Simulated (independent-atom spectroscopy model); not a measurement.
# Yb₃Si₄Cu₄: electron backscattering and penetration

Material: Yb₃Si₄Cu₄, density 7.926 g/cm³ (from a DFT-relaxed cell). Monte Carlo simulation with 6000 electron tracks, free-atom Dirac elastic cross sections and the Joy-Luo stopping power; no straggling, secondaries or channelling.

Beam tilt 45° from the normal.

```tsv
beam (keV)	backscatter coefficient	mean exit energy / beam energy	depth holding 99 % of tracks (nm)	median deposition depth (nm)	radius holding 90 % of exits (nm)
5	0.46	0.74	130	34	74
15	0.48	0.76	720	200	410
30	0.50	0.78	2200	600	1200
```

Run: 1.4 s of CPU time on 1 thread of Intel(R) Xeon(R) Processor @ 2.60GHz (shared host), peak memory 0.87 GiB.
